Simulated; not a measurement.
InGa$_{3}$Sb$_{3}$As in space group Pmm2 (No. 25; Pearson symbol oP8) at seven volumes, the unnamed program at the PBEsol level (PAW), shape and atoms relaxed at each. One row is withheld.

```json
[
 {"V (Å³/atom)": "25.893", "P (GPa)": "6.14"},
 {"V (Å³/atom)": "26.746", "P (GPa)": "3.74"},
 {"V (Å³/atom)": "27.600", "P (GPa)": "1.71"},
 {"V (Å³/atom)": "28.454", "P (GPa)": "0.00"},
 {"V (Å³/atom)": "29.307", "P (GPa)": "?"},
 {"V (Å³/atom)": "30.161", "P (GPa)": "-2.65"},
 {"V (Å³/atom)": "31.014", "P (GPa)": "-3.66"}
]
```

Question: Fit the shown pressures and predict the withheld one.

Answer: P = (3/2)B₀(x^(7/2) − x^(5/2))[1 + (3/4)(B′ − 4)(x − 1)] with x = (V₀/V)^(2/3). Least squares on the six rows gives V₀ = 28.455 Å³/atom, B₀ = 52.1 GPa, B′ = 4.71. At V = 29.307, x = 0.9805 and P = -1.43 GPa. The run itself gave -1.44 GPa.

The start of the workflow was typed in or built on a structure type; neither database checked (COD, Materials Project) lists it. Whether it is the stable phase at ambient conditions was not checked. The PBEsol relaxation kept the symmetry of its start; whether a distortion lowers the energy is not shown. Scalar-relativistic: spin–orbit coupling is off unless named, which matters more the heavier the elements.

Potentials: the earlier of the program's two PAW sets. The files were generated under PBE; for other functionals the program regenerates the frozen cores, and for LDA and PBEsol the local potential too.
